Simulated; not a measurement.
GdP (rock salt, Fm-3m), PBE in a plane-wave PAW code, all energies at zero smearing, with the estimated change up to a 700 eV cutoff added, with one set of potentials and settings (totals compare only within such a set). Cell of 2 atoms (1 Gd, 1 P): -10091.157 eV.

```tsv
element	reference phase	E (eV/atom)
Gd	P6_3/mmc, 2 atoms in the cell, antiferromagnetic as run (real Gd orders ferromagnetically)	-9332.2281
P	Cmce, 4 atoms in the cell	-755.6743
```

Formation energy per atom, worked out: (-10091.157 − 1×(-9332.2281) − 1×(-755.6743))/2 = -1.627 eV/atom (-157 kJ per mol of atoms), at 0 K, without zero-point energy or fitted corrections.

The first step of the workflow began from a Materials Project structure, measured or hypothetical; the Crystallography Open Database copy checked does not list it. Whether it is the stable phase at ambient conditions was not checked. The PBE relaxation kept the symmetry of its start; its stability against distortions is not shown here. Spin order of the final state: ferromagnetic, chosen from 3 collinear starts compared on coarse meshes (ties went to the first, and starts can fall back to one state), not a proven ground state. The 4f shell is in the valence, and the state reached may lie above the lowest one. No Hubbard U is applied. The references are the lowest solids computed at this level, not always the standard phases. Scalar-relativistic: spin–orbit coupling is off unless named, which matters more the heavier the elements.

Potentials: the later of the program's two PAW sets.
